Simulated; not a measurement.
Relaxation of a generated cell, NiO built in the litharge structure type; 4 atoms in the cell, which starts as P4/nmm, origin choice 1 (No. 129), tP4; a = b = 3.1959 Å, c = 4.0271 Å, α = β = γ = 90.00°. Level of theory: PBEsol (plane waves to 420 eV, PAW, scalar-relativistic). Γ-centred k-mesh 7×7×6 on the run's cell (coarser than for final values), Fermi–Dirac smearing 0.05 eV. This is the first round of the run. Spin-polarised start, with parallel moments on Ni.

The optimiser's lines from the output (shortened; P is positive under compression):

```
relax step   1: F+E_penalty+E_count = -12726.54826064 eV  Δ(F+E_penalty+E_count) = +0.000e0 eV  max|allowed force component| = 4.426e-1 eV/Å  Δτ_max = 0.0000 Å  P = +16.454 GPa  Ω = 41.133 Å³  (17 SCF iters, dr2 threshold 1.00e-7 eV, accepted)
relax step   2: F+E_penalty+E_count = -12727.00600891 eV  Δ(F+E_penalty+E_count) = -4.577e-1 eV  max|allowed force component| = 4.136e-1 eV/Å  Δτ_max = 0.0068 Å  P = +8.445 GPa  Ω = 41.472 Å³  (10 SCF iters, dr2 threshold 4.00e-7 eV, accepted)
relax step   3: F+E_penalty+E_count = -12727.51290553 eV  Δ(F+E_penalty+E_count) = -5.069e-1 eV  max|allowed force component| = 1.182e0 eV/Å  Δτ_max = 0.0589 Å  P = -1.069 GPa  Ω = 42.989 Å³  (10 SCF iters, dr2 threshold 4.00e-7 eV, accepted)
relax step   4: F+E_penalty+E_count = -12727.90586421 eV  Δ(F+E_penalty+E_count) = -3.930e-1 eV  max|allowed force component| = 1.270e0 eV/Å  Δτ_max = 0.0930 Å  P = -5.390 GPa  Ω = 43.317 Å³  (13 SCF iters, dr2 threshold 4.00e-7 eV, accepted)
relax step   5: F+E_penalty+E_count = -12728.18397463 eV  Δ(F+E_penalty+E_count) = -2.781e-1 eV  max|allowed force component| = 8.188e-1 eV/Å  Δτ_max = 0.0972 Å  P = -2.596 GPa  Ω = 41.693 Å³  (13 SCF iters, dr2 threshold 4.00e-7 eV, accepted)
relax step   6: F+E_penalty+E_count = -12728.31275964 eV  Δ(F+E_penalty+E_count) = -1.288e-1 eV  max|allowed force component| = 1.659e-2 eV/Å  Δτ_max = 0.1948 Å  P = -6.079 GPa  Ω = 41.538 Å³  (15 SCF iters, dr2 threshold 4.00e-7 eV, accepted)
relax step   7: F+E_penalty+E_count = -12728.31586268 eV  Δ(F+E_penalty+E_count) = -3.103e-3 eV  max|allowed force component| = 3.799e-2 eV/Å  Δτ_max = 0.0480 Å  P = +6.228 GPa  Ω = 40.133 Å³  (9 SCF iters, dr2 threshold 4.00e-7 eV, rejected (line search))
relax step   8: F+E_penalty+E_count = -12728.34088483 eV  Δ(F+E_penalty+E_count) = -2.813e-2 eV  max|allowed force component| = 7.893e-3 eV/Å  Δτ_max = 0.0290 Å  P = +0.034 GPa  Ω = 40.563 Å³  (14 SCF iters, accepted)
relax step   9: F+E_penalty+E_count = -12728.34346376 eV  Δ(F+E_penalty+E_count) = -2.579e-3 eV  max|allowed force component| = 1.711e-2 eV/Å  Δτ_max = 0.0035 Å  P = +0.155 GPa  Ω = 40.106 Å³  (9 SCF iters, dr2 threshold 3.94e-7 eV, accepted)
relax step  10: F+E_penalty+E_count = -12728.34320909 eV  Δ(F+E_penalty+E_count) = +2.547e-4 eV  max|allowed force component| = 5.789e-3 eV/Å  Δτ_max = 0.0028 Å  P = -0.022 GPa  Ω = 40.177 Å³  (9 SCF iters, dr2 threshold 6.41e-8 eV, accepted)
relax step  11: F+E_penalty+E_count = -12728.34315270 eV  Δ(F+E_penalty+E_count) = +5.639e-5 eV  max|allowed force component| = 1.301e-4 eV/Å  Δτ_max = 0.0011 Å  P = +0.000 GPa  Ω = 40.191 Å³  (8 SCF iters, dr2 threshold 2.51e-9 eV, accepted)
relax step  12: F+E_penalty+E_count = -12728.50062661 eV  Δ(F+E_penalty+E_count) = -1.575e-1 eV  max|allowed force component| = 3.828e-3 eV/Å  Δτ_max = 0.0000 Å  P = +5.125 GPa  Ω = 40.191 Å³  stress off target by 7.66e0 GPa  SCF on the basis re-selected at this cell (its energy is not comparable with the rows above)  (12 SCF iters)
relax step  13: F+E_penalty+E_count = -12728.52338426 eV  Δ(F+E_penalty+E_count) = -2.276e-2 eV  max|allowed force component| = 8.405e-4 eV/Å  Δτ_max = 0.0152 Å  P = +1.184 GPa  Ω = 40.310 Å³  (10 SCF iters, dr2 threshold 4.00e-7 eV, accepted)
relax step  14: F+E_penalty+E_count = -12728.52339608 eV  Δ(F+E_penalty+E_count) = -1.182e-5 eV  max|allowed force component| = 3.553e-3 eV/Å  Δτ_max = 0.0083 Å  P = -0.189 GPa  Ω = 40.547 Å³  (10 SCF iters, dr2 threshold 4.00e-7 eV, accepted)
relax step  15: F+E_penalty+E_count = -12728.52370154 eV  Δ(F+E_penalty+E_count) = -3.055e-4 eV  max|allowed force component| = 3.869e-5 eV/Å  Δτ_max = 0.0019 Å  P = -0.004 GPa  Ω = 40.489 Å³  (10 SCF iters, dr2 threshold 1.55e-7 eV, accepted)
relax step  16: F+E_penalty+E_count = -12728.52574669 eV  Δ(F+E_penalty+E_count) = -2.045e-3 eV  max|allowed force component| = 1.251e-4 eV/Å  Δτ_max = 0.0000 Å  P = +0.062 GPa  Ω = 40.489 Å³  stress off target by 1.60e-1 GPa  SCF on the basis re-selected at this cell (its energy is not comparable with the rows above)  (11 SCF iters)
relax step  17: F+E_penalty+E_count = -12728.52614662 eV  Δ(F+E_penalty+E_count) = -3.999e-4 eV  max|allowed force component| = 2.775e-5 eV/Å  Δτ_max = 0.0002 Å  P = -0.003 GPa  Ω = 40.421 Å³  (10 SCF iters, dr2 threshold 6.36e-8 eV, accepted)
relax step  18: F+E_penalty+E_count = -12728.52620548 eV  Δ(F+E_penalty+E_count) = -5.887e-5 eV  max|allowed force component| = 3.576e-5 eV/Å  Δτ_max = 0.0001 Å  P = -0.001 GPa  Ω = 40.408 Å³  (8 SCF iters, dr2 threshold 1.02e-9 eV, accepted)
relax step  19: F+E_penalty+E_count = -12728.52575399 eV  Δ(F+E_penalty+E_count) = +4.515e-4 eV  max|allowed force component| = 4.437e-5 eV/Å  Δτ_max = 0.0000 Å  P = -0.007 GPa  Ω = 40.408 Å³  stress off target by 2.82e-2 GPa  SCF on the basis re-selected at this cell (its energy is not comparable with the rows above)  (8 SCF iters)
relax step  20: F+E_penalty+E_count = -12728.52584644 eV  Δ(F+E_penalty+E_count) = -9.244e-5 eV  max|allowed force component| = 3.735e-5 eV/Å  Δτ_max = 0.0002 Å  P = +0.000 GPa  Ω = 40.390 Å³  (8 SCF iters, dr2 threshold 1.99e-9 eV, accepted)
relax step  21: F+E_penalty+E_count = -12728.52575034 eV  Δ(F+E_penalty+E_count) = +9.610e-5 eV  max|allowed force component| = 4.985e-5 eV/Å  Δτ_max = 0.0000 Å  P = -0.001 GPa  Ω = 40.390 Å³  stress off target by 4.72e-3 GPa  SCF on the basis re-selected at this cell (its energy is not comparable with the rows above)  (7 SCF iters)
```

From the first to the last row the energy changes by -0.49 eV/atom and the volume by -1.8 %. The last row is marked as not comparable with the walk above it, whose basis was carried along; it does compare with step 1, since both stand on a basis selected at the nominal cutoff for their own cell.

Energy and pressure jump between steps 11 and 12 at one geometry, where the plane-wave basis was selected anew. While the cell walks, the set of plane waves is carried along, so its effective cutoff drifts with the strain; re-selecting it at 420 eV moved the energy by -0.039 eV/atom and the pressure by 5.1 GPa. Only step 1 and rows on a re-selected basis compare with each other.

Step 7 was rejected by the optimiser.

Later rounds, restarted from the end of this one on a renewed k-mesh, logged 10 more steps and released under 0.01 eV/atom more. The final structure after all rounds: P4/nmm, origin choice 1 (No. 129), tP4; a = b = 3.683 Å, c = 2.992 Å, α = β = γ = 90.00°. Between re-selections the logged energies stand on a plane-wave basis carried along with the cell. No spin polarisation in the result: the starting moments vanished. A magnetic state may lie lower. Real NiO is an antiferromagnetic insulator. No Hubbard U is applied. A magnetic insulating state can be missed without it.

The run could not lose the symmetry of its start: the end is stationary, and may be a saddle point rather than a minimum.

The relaxed structure here is a generated cell of NiO: the first start was made by placing the elements on the sites of a structure type, and the end was not matched to a known phase here, so it may be hypothetical. Known forms of NiO include space group No. 225.
